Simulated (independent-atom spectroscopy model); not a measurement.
## Pr₃In: neutron scattering length density

Material: Pr₃In, density 7.3 g/cm³ (from a cell in the Crystallography Open Database). Computed from tabulated neutron scattering lengths and cross sections; absorption goes as the wavelength, and magnetic scattering is left out. The compound holds a resonant absorber, so the scattering length and the 1/v rule are uncertain.

Wavelength 4.75 Å.

| Quantity | Value |
| --- | --- |
| Scattering length density | 1.46 × 10⁻⁶ Å⁻² |
| Critical q | 0.00856 Å⁻¹ |
| Absorption coefficient | 4.93 cm⁻¹ |
| Incoherent coefficient | 0.00478 cm⁻¹ |
| N × coherent cross section (no crystal structure) | 0.0818 cm⁻¹ |
| 1/e length, absorption and incoherent | 2.03 mm |
| X-ray scattering length density at Cu Kα (rₑNΣf₁, Henke) | 50.4 × 10⁻⁶ Å⁻² |
